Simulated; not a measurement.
# TiSi₂, first-principles data

TiSi2:
```
CELL_PARAMETERS angstrom
      1.75756    -6.67224     0.00000
      1.75756     6.67224     0.00000
      0.00000     0.00000     3.55700
ATOMIC_POSITIONS crystal
  Ti 0.89755 0.10245 0.75000
  Ti 0.10245 0.89755 0.25000
  Si 0.56007 0.43993 0.75000
  Si 0.43993 0.56007 0.25000
  Si 0.24964 0.75036 0.75000
  Si 0.75036 0.24964 0.25000
```

Space group Cmcm (No. 63); conventional cell a = 3.5151 Å, b = 13.3445 Å, c = 3.5570 Å, α = β = γ = 90.00°.

Method: DFT-PBEsol with PAW potentials. The cell and atoms are relaxed at this level. Other levels are named where they apply.

**Cell and energy**

Volume per atom: 13.90 Å³
Density: 4.14 g/cm³
Formation energy from the elements (no fitted shifts): -0.67 eV/atom

**Electronic structure**

Electronic character: metallic (no gap)
Density of states at the Fermi level: 0.25 states/eV per atom (mean over ±0.08 eV)

**Mechanics**

Bulk modulus (Birch–Murnaghan fit): 137 GPa
Pressure derivative B′: 4.3

**Phonons**

- Highest zone-centre frequency = 465 cm^-1
- Zone-centre stability = no imaginary mode at Γ

The cell was relaxed with PBEsol under the symmetry of its start. The run is not spin-polarised. As this level gives no gap, phonon frequencies hold no LO–TO term and depend on the k-mesh and smearing (Fermi–Dirac, 0.1 eV here). The references are the lowest solids computed at this level, not always the standard phases.

Potentials: the earlier of the program's two PAW sets. The files were generated under PBE; for other functionals the program regenerates the frozen cores, and for LDA and PBEsol the local potential too.
